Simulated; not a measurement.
**AlP: computed property card**

AlP:
```
CELL_PARAMETERS angstrom
      3.82091     0.00000     0.00000
     -1.91045     3.30900     0.00000
      0.00000     0.00000     8.63292
ATOMIC_POSITIONS crystal
  Al 0.00000 0.49982 0.66667
  Al 0.50018 0.50018 0.00000
  Al 0.49982 0.00000 0.33333
  P  0.00000 0.49989 0.16667
  P  0.50011 0.50011 0.50000
  P  0.49989 0.00000 0.83333
```

Space group P6_422 (No. 181); conventional cell a = 3.821 Å, b = 3.821 Å, c = 8.633 Å, α = 90.00°, β = 90.00°, γ = 120.00°.

Method: plane-wave PAW PBEsol. The cell and atoms are relaxed at this level. Other levels are named where they apply.

### Cell and energy

```json
{
  "volume_per_atom": "18.19 Å³",
  "density": "2.65 g/cm³",
  "Formation energy from the elements (no fitted shifts)": "-404 meV/atom"
}
```

### Electronic structure

```json
{
 "band_gap": "0.84 eV (indirect)",
 "valence_band_maximum": "at Γ",
 "conduction_band_minimum": "at M (3 equivalent valleys)",
 "smallest_direct_gap_on_the_standard_path": "1.93 eV",
 "electron_effective_mass": "0.14, 0.40, 1.5 mₑ (principal values)",
 "hole_effective_mass": "0.15, 8.0, 8.0 mₑ (principal values)",
 "HSE06 gap on the PBEsol cell": "1.57 eV"
}
```

### Mechanics

```json
{
 "Bulk modulus (Birch–Murnaghan fit)": "95.7 GPa",
 "Pressure derivative B′": "4.1",
 "mechanical_stability": "stable (all eigenvalues of C positive)",
 "hill_bulk_and_shear_moduli": "96.4 and 50.6 GPa",
 "Young's modulus": "129 GPa",
 "Poisson's ratio": "0.28",
 "debye_temperature_from_the_elastic_constants": "552 K",
 "Piezoelectric stress constants (proper, relaxed ions, C/m²)": "e14 = -0.10, e25 = 0.10"
}
```

### Dielectric response

```json
{
  "Electronic dielectric constant ε∞ (DFPT)": "12.6 (xx = yy), 14.0 (zz)",
  "Static dielectric constant ε0 (ions relaxed, cell fixed)": "21.8 (xx = yy), 18.0 (zz)",
  "Born charges (a third of the trace)": "Al +2.70, P -2.70 e"
}
```

### Phonons

```json
{
 "Highest zone-centre frequency (without LO–TO term)": "468 cm⁻¹",
 "zone_centre_stability": "no imaginary mode at Γ"
}
```

The start of the workflow was typed in or built on a structure type; neither database checked (COD, Materials Project) lists it. It is not the phase usual at ambient conditions (space group No. 216). The PBEsol relaxation kept the symmetry of its start. Point labels and valley counts follow the cell and symmetry of the run, lower than the named group. Signs of piezoelectric constants follow the polarity of the cell as given. The references are the lowest solids computed at this level, not always the standard phases.

Potentials: the earlier of the program's two PAW sets. The files were generated under PBE; for other functionals the program regenerates the frozen cores, and for LDA and PBEsol the local potential too.
